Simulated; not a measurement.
**Which arrangement of a defect in monoclinic HfO2 is lowest?**

Calculated with an electronic-structure code (density functional theory, PAW, plane waves); no spin–orbit coupling unless a column names it. Supercell Hf32O64Ag, charge 0, a = 10.192 Å, b = 10.353 Å, c = 10.541 Å, α = 90.00°, β = 99.61°, γ = 90.00°, the single k point (¼, ¼, ¼) without its symmetry partners. All starts hold the same atoms, so total energies compare directly. Each was relaxed with PBEsol in a fixed cell; other functionals are single points on PBEsol atoms.

Starts (places in fractions of the cell):
- start 1: Ag started in the widest void at (0.556, 0.282, 0.501)
- start 2: Ag started on a Hf site and Hf started in the widest void, 1.96 Å apart on the ideal sites at (0.639, 0.521, 0.604; 0.556, 0.468, 0.751)
- start 3: Ag started at a second open point at (0.560, 0.270, 0.513)

Problem. Which start is likely to end lowest, and by about how much?

Solution. PBEsol: start 1, start 3 (one structure), by 1.52 eV over the next; HSE06: start 1, start 3 (one structure), by 1.53 eV over the next.

| start | PBEsol energy above the lowest (eV) | HSE06 energy above the lowest (eV) | moment (μB; PBEsol, HSE06) | nearest atoms at the end (Å) |
| --- | --- | --- | --- | --- |
| start 1 | 0.00 | 0.00 | 1.0; 1.0 | O 2.13, O 2.16, O 2.30, O 2.49 |
| start 2 | 1.52 | 1.53 | 1.0; 1.0 | O 2.12, O 2.20, O 2.22, O 2.37 |
| start 3 | 0.00 | 0.00 | 1.0; 1.0 | O 2.13, O 2.17, O 2.30, O 2.49 |

The functionals agree on the lowest. By HSE06 the Boltzmann weight of the second against the lowest is about 2e-08 at 1000 K, before site counts and vibrations.

Nearest atoms count from the first placed atom, else from the first vacant site. Each end is a point of small forces, not tested as a minimum, and a lower structure may exist that no start reached.

Run times: 6 timed runs behind this (inputs of 97 atoms) needed 29 s to 3.3 min of wall time each (median 1.8 min), on one NVIDIA H100 GPU, with 4 threads of AMD EPYC 7R13. Among them: PBEsol relaxation (2 runs), 29 to 32 s each; HSE06 single point (3 runs), 3 to 3.3 min each. Launch command of the longest: `dft run in.yaml --threads 4 --pin off --max-ram 61750MiB --runs-dir r --events-out ev --progress --plain --backend cuda --devices 0, --max-vram 37GiB`. This isn't a like-for-like benchmark. The hosts were shared, so the times are rough. The program was a development build.
